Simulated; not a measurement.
An input:

Input:
```yaml
crystal:
  lattice:
    - [-1.8730777947, 1.8730777947, 4.7714616727]
    - [1.8730777947, -1.8730777947, 4.7714616727]
    - [1.8730777947, 1.8730777947, -4.7714616727]
  atoms:
    - { symbol: Sc, position: [0.0, 0.0, 0.0] }
    - { symbol: Co, position: [0.25, 0.75, 0.5] }
    - { symbol: Co, position: [0.75, 0.25, 0.5] }
    - { symbol: Si, position: [0.6247103189, 0.6247103189, 0.0] }
    - { symbol: Si, position: [0.3752896811, 0.3752896811, 0.0] }
kpoints:
  mp_grid: { grid: [15, 15, 15] }
hamiltonian:
  xc: r2scan
  pseudopotentials: { kind: paw }
scf:
  occupations: { method: gaussian, width: 0.05 }
relax:
  f_tol: 0.01
  max_steps: 60
  cell: { stress_tol: 0.015 }
output: { eigenvalues: true }
```

**Question.** How many symmetry operations and irreducible k-points will the run report?

**Answer.** 16 operations, 288 of 3375 k-points.

**Question.** With a cutoff of 500 eV, how many plane waves at Γ?

**Answer.** 1693.

It took very roughly 3 core-minutes on shared server cores.

Space group I4/mmm. The workflow started from a Materials Project entry (that database holds measured and hypothetical structures alike); the Crystallography Open Database copy checked does not list it. Its standing as an ambient phase is unchecked. The cell was relaxed with r²SCAN under the symmetry of its start; whether a distortion lowers the energy is not shown. No spin polarisation was allowed.

Potentials: the later of the program's two PAW sets.

The program is a plane-wave DFT code.
